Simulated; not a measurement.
The relaxed structure here is a generated cell of Nb: the first start was made by placing the elements on the sites of a structure type, and the end was not matched to a known phase here, so it may be hypothetical. Known forms of Nb include space group No. 229.

One stationary structure of Nb. Method: r2SCAN (plane waves to 500 eV, PAW, scalar-relativistic).

```cif
data_Nb2
_chemical_formula_sum 'Nb2'
_space_group_name_H-M_alt 'P 1'
_space_group_IT_number 1
_cell_length_a 2.85856
_cell_length_b 2.85856
_cell_length_c 5.24578
_cell_angle_alpha 90.000
_cell_angle_beta 90.000
_cell_angle_gamma 120.000
loop_
_space_group_symop_operation_xyz
  'x, y, z'
loop_
_atom_site_label
_atom_site_type_symbol
_atom_site_fract_x
_atom_site_fract_y
_atom_site_fract_z
_atom_site_occupancy
Nb1 Nb 0.33333 0.66667 0.75000 1
Nb2 Nb 0.66667 0.33333 0.25000 1
```

### Question
Find the space group and the Wyckoff positions (tolerance 0.01 Å).

### Answer
Space group P6₃/mmc (No. 194); a = b = 2.8586 Å, c = 5.2458 Å, α = β = 90.00°, γ = 120.00°

| atom | site | symmetry | x | y | z |
|---|---|---|---|---|---|
| Nb | 2d | -6m2 | 0.6667 | 0.3333 | 0.2500 |

This is the hcp (Mg type).

### Question
Give the shortest distances between elements (the closest pairs, up to four, under 3.6 Å).

### Answer
Nb–Nb 2.86 Å.

- Volume per atom: 18.56 Å³
- Band gap: zero (metallic)
- Density of states at the Fermi level: about 1.3 states/eV/atom (0.05 eV Fermi–Dirac broadening, 19×19×9 k-mesh)

No spin polarisation in the result.

The run could not lower the symmetry of its start; a shaken copy of this end point relaxes with r2SCAN to R-3m (No. 166) at a tolerance of 0.01 Å, Im-3m (No. 229) at 0.1 Å, 0.31 eV/atom lower.
